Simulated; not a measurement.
Hf: cubic, a = 6.5390 Å, b = 6.5390 Å, c = 6.5390 Å, α = 90.00°, β = 90.00°, γ = 90.00°.

**Question.** Give the spacings of the planes (-1 1 0) and (-2 1 2) and the angle between them.

**Answer.** d(-1 1 0) = 4.624 Å, d(-2 1 2) = 2.180 Å, angle between normals 45.0°; both lie in the zone [221].

**Question.** Compute d for (-1 2 3) and (3 -1 2) and their interplanar angle.

**Answer.** d(-1 2 3) = 1.748 Å, d(3 -1 2) = 1.748 Å, angle between normals 85.9°; both lie in the zone [7 11 -5].

**Question.** Compute d for (-1 2 2) and (012) and their interplanar angle.

**Answer.** d(-1 2 2) = 2.180 Å, d(012) = 2.924 Å, angle between normals 26.6°; both lie in the zone [2 2 -1].

The structure was relaxed: PBE, not spin-polarised, no dispersion term. This is a model phase: the elements were set into a structure type, and it need not exist. (spglib and pymatgen; tolerance 0.01 Å.)
